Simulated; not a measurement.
How far is this Sn4Ge3Te from the hull?

The calculation used DFT PBE, scalar-relativistic, plane waves, PAW. All cells share a 420 eV cutoff and Γ-centred k meshes spaced about 0.3 Å⁻¹ or finer (0.25 for metals, 2π included). No spin polarisation.

Energies over the elements count from the elements' standard structures at the same level, with no fitted energy shifts. The references include grey tin.

Temperature and zero-point effects are left out. These runs have no spin–orbit coupling, which can matter for Te. The reference form of Te is held partly by dispersion forces, which this level lacks.

The competitors are the elements and 9 reference phases of this chemical system (from databases or known types, among them GeTe, Sn2Ge, Sn2GeTe3, Sn3Ge, Sn3Te, SnGe, SnGe2, SnTe), relaxed at the same level; other known phases may be missing.

The candidate was reached from: CaCd3O4 type (Cmmm).

```
Sn Ge Te
1.0
     4.25055   -5.93090    0.00000
     4.25055    5.93090    0.00000
     0.00000    0.00000    4.14545
Sn Ge Te
4 3 1
Cartesian
  4.2505 3.0778 0.0000
  6.5625 0.0000 2.0727
  1.9386 0.0000 2.0727
  4.2505 -3.0778 0.0000
  2.1253 2.9654 2.0727
  2.1253 -2.9654 2.0727
  0.0000 0.0000 0.0000
  4.2505 0.0000 0.0000
```

**Question.** Into what would it decompose?

**Answer.** Its formation energy is 0.093 eV/atom. The lowest competing mixture at this composition is this:

```
phase      space group             source  share of atoms  ΔE_f (eV/atom)
   Sn                -            element          0.3750           0.000
   Ge                -            element          0.3750         -0.0032
 SnTe  Fm-3m (No. 225)  Materials Project          0.2500          -0.288
```

The lowest database cell of Ge (-0.0032) lies slightly below the reference, hence the non-zero entry.

The mixture lies at -0.073 eV/atom, and the candidate lies 166 meV/atom above it. The candidate matches no cell in the subsets of the Crystallography Open Database and the Materials Project at hand. It is metastable at best. Phonons aren't part of this comparison.
